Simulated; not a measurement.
CdO:
```
CdO
1.0
    0.00000     2.35282     2.35282
    2.35282     0.00000     2.35282
    2.35282     2.35282     0.00000
Cd O
1 1
Direct
  0.00000   0.00000   0.00000
  0.50000   0.50000   0.50000
```

This is the HSE06-relaxed structure.

Task: All from the unnamed program at the HSE06 level (PAW), unless another level is named. Give the band gap.

Result: 0.90 eV (indirect).

Task: Next, the smallest direct gap on the standard path?

Result: 2.27 eV.

Task: What about the conduction-band minimum?

Result: at Γ.

Task: Next, the valence-band maximum?

Result: at L.

Space group Fm-3m (rock salt). The HSE06 relaxation kept the symmetry of its start. The hybrid was solved on a coarse mesh, the path and, where they were found, the r²SCAN edge points; its band edges are the extreme levels among these. Spin–orbit coupling is left out wherever it is not named.

Potentials: the later of the program's two PAW sets.
